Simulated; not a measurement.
Given:

NaSbF₆:
```
CELL_PARAMETERS angstrom
      0.00000     4.15744     4.15744
      4.15744     0.00000     4.15744
      4.15744     4.15744     0.00000
ATOMIC_POSITIONS crystal
  Na 0.50000 0.50000 0.50000
  Sb 0.00000 0.00000 0.00000
  F  0.77257 0.77257 0.22743
  F  0.22743 0.22743 0.77257
  F  0.22743 0.77257 0.77257
  F  0.77257 0.22743 0.22743
  F  0.77257 0.22743 0.77257
  F  0.22743 0.77257 0.22743
```

This is the r²SCAN-relaxed structure.

Problem. All from the unnamed program at the r²SCAN level (PAW), unless another level is named. Give the Bader charges.

Solution. Na +0.93, Sb +3.43, F -0.73 e.

Space group Fm-3m. The workflow started from a Materials Project entry (that database holds measured and hypothetical structures alike); the Crystallography Open Database files this formula in space group No. 225, but the cells were not matched. Whether it is the stable phase at ambient conditions was not checked. The cell was relaxed with r²SCAN under the symmetry of its start; whether a distortion lowers the energy is not shown. Spin–orbit coupling is left out wherever it is not named.

Potentials: the later of the program's two PAW sets.
